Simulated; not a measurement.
LaCl$_{3}$:
```cif
data_Cl6La2
_chemical_formula_sum 'La2 Cl6'
_space_group_name_H-M_alt 'P63/m'
_space_group_IT_number 176
_space_group_name_Hall '-P 6c'
_cell_length_a 7.55928
_cell_length_b 7.55928
_cell_length_c 4.37230
_cell_angle_alpha 90.000
_cell_angle_beta 90.000
_cell_angle_gamma 120.000
loop_
_atom_site_label
_atom_site_type_symbol
_atom_site_symmetry_multiplicity
_atom_site_Wyckoff_symbol
_atom_site_fract_x
_atom_site_fract_y
_atom_site_fract_z
_atom_site_occupancy
La1 La 2 c 0.33333 0.66667 0.25000 1
Cl1 Cl 6 h 0.39199 0.30547 0.25000 1
```

Relaxed at zero pressure with HSE06 (plane waves, PAW).

Question: The volume is lowered by 9 % and shape and atoms relax at that volume. What pressure results, and how do the axes share the change?

Answer: 3.9 GPa; a -4.2 %, b -4.2 %, c -0.9 %; the energy rises by 27 meV/atom.

Question: Give the new structure.

Answer: 
Space group P6₃/m (No. 176); a = b = 7.2442 Å, c = 4.3324 Å, α = β = 90.00°, γ = 120.00°

```csv
atom,site,symmetry,x,y,z
La,2c,-6..,0.3333,0.6667,0.2500
Cl,6h,m..,0.3797,0.2938,0.2500
```

The phase is kept; no other phase was compared at this pressure.

Space group P6_3/m. The first step of the workflow began from a Materials Project structure, measured or hypothetical; the Crystallography Open Database copy checked does not list it. Whether it is the stable phase at ambient conditions was not checked. The HSE06 relaxation kept the symmetry of its start; whether a distortion lowers the energy is not shown. Spin–orbit coupling is left out wherever it is not named.

Potentials: the later of the program's two PAW sets.
